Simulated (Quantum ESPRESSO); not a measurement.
```
LiCNO
1.0
    1.63577     0.94441     4.80967
   -1.63577     0.94441     4.80967
    0.00000    -1.88882     4.80967
Li C N O
1 1 1 1
Direct
  0.00785   0.00785   0.00785
  0.49677   0.49677   0.49677
  0.41417   0.41417   0.41417
  0.58123   0.58123   0.58123
```
The cell was made here from a computed Materials Project entry: strained by +1 % along the unique axis and by -0.5 % across it, atoms relaxed (PBE without dispersion, pw.x of a modified build of Quantum ESPRESSO, symmetry kept). The parent is LiCNO in R3m; whether this form has been observed was not checked. Stability against distortions was not tested.

A lattice sum over point charges, one formal value an element (Li +1, C +4, N -3, O -2), with no Sternheimer factor, costs far less than a self-consistent run. Taken along the main axis of each site's self-consistent tensor, it gives:

```json
[
 {"site": "C (atom 2)", "V along that axis, point charges (a.u.)": "-0.880"},
 {"site": "N (atom 3)", "V along that axis, point charges (a.u.)": "0.659"},
 {"site": "O (atom 4)", "V along that axis, point charges (a.u.)": "0.581"}
]
```

Question: How do the values of PBE PAW (JTH datasets; density from pw.x of Quantum ESPRESSO, gradients reconstructed from it by a script) compare?

Answer: 
```csv
site,"Vzz, PAW (a.u.)",PAW over point charges
C,-0.470,0.5
N,-0.103,-0.2
O,1.120,1.9
```
Along that axis the sign differs on N.  Cores are frozen. Against all-electron runs on small test molecules, this scheme's |Vzz| missed by +9 % on C, under 1 % on N, −2 to +6 % on O.
